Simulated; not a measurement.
Values for one crystal, relaxed and computed with DFT-PBE with PAW potentials; other levels are named.

- Volume per atom = 20.39 Å³
- Electronic character = metallic (no gap)
- Pressure derivative B′ = 5.3
- Formation energy from the elements (no fitted shifts) = 171 meV/atom
- Density of states at the Fermi level = 0.42 states/eV per atom (mean over ±0.08 eV)
- Bulk modulus (Birch–Murnaghan fit) = 1260 kbar
- Gap with spin–orbit coupling = none (metallic)

### Question
Pick the material that matches.
(A) TePt, CsCl type
(B) BRh, CsCl type
(C) TaTe, rock salt
(D) PtS, rock salt

### Answer
A, TePt, CsCl type

Space group Pm-3m (CsCl type). The start of the workflow was typed in or built on a structure type; neither database checked (COD, Materials Project) lists it. COD files the formula under space group No. 166, 194, so this cell is another polymorph or a model. Its standing as an ambient phase is unchecked. The PBE relaxation kept the symmetry of its start; its stability against distortions is not shown here. No spin polarisation was allowed. Its formation energy is positive at this level, so the cell may be metastable or incomplete. The references are the lowest solids computed at this level, not always the standard phases. Scalar-relativistic: spin–orbit coupling is off unless named, which matters more the heavier the elements.

Potentials: the earlier of the program's two PAW sets.
